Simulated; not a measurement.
Ga$_{3}$As: what symmetry allows forces and stress to be

```yaml
crystal:
  lattice:
    - [4.11954, 0.00000, 0.00000]
    - [0.00000, 4.17962, -0.25859]
    - [0.00000, -0.25859, 4.20078]
  atoms:
    - { symbol: Ga, position: [0.00000, 0.54821, 0.54369] }
    - { symbol: Ga, position: [0.50000, 0.98288, 0.50171] }
    - { symbol: Ga, position: [0.50000, 0.52036, 0.92812] }
    - { symbol: As, position: [0.00000, 0.94855, 0.02649] }
```

All numbers below come from DFT PBEsol, scalar-relativistic, plane waves, PAW.

Settings: cutoff 420 eV, Γ-centred mesh 10×10×10 on the computed 4-atom cell, Gaussian smearing of 0.10 eV; no spin polarisation.

This distorted cell has space group Pm, with 2 operations.

Task: Without a calculation: in which directions can each atom feel a force?

Result: A force must be left unchanged by every operation that keeps its atom in place, so it lies in the space that those operations leave fixed. Atoms that the group maps onto each other feel forces of one size.
```tsv
atom	site symmetry	operations at the site	equivalent to atom	allowed force (Cartesian)
Ga1	m	2	1	in the plane normal to (1.00, 0.00, 0.00)
Ga2	m	2	2	in the plane normal to (1.00, 0.00, 0.00)
Ga3	m	2	3	in the plane normal to (1.00, 0.00, 0.00)
As4	m	2	4	in the plane normal to (1.00, 0.00, 0.00)
```

That leaves 8 independent force components of 12, tied by 2 conditions that the forces sum to zero, so 6 remain. A relaxation in this cell that keeps the symmetry moves the atoms in these directions alone.

Task: And the stress tensor?

Result: It must be invariant under the point group, which leaves 4 independent components: xz, xy vanish.

Task: Do the computed values obey this?

Result: Yes. Forces (eV/Å):
```
Ga1  0.000 -0.941 -1.399
Ga2  0.000  0.610 -0.359
Ga3  0.000 -0.632  0.618
As4  0.000  0.963  1.140
```

Stress (GPa, compression positive, xx yy zz yz xz xy): 5.20 4.21 6.45 2.27 0.00 0.00. The program imposes the same operations on density, forces and stress, so this confirms the analysis and is no independent test of the calculation.

The PBEsol single point behind this (4 atoms in its input) took 91 s of wall time on one thread (processor not recorded). The command was `dft run input.yaml --threads 1 --pin off --max-ram 1331MiB --backend cpu --events-out ev --progress --plain --runs-dir out`. The program was a development build.
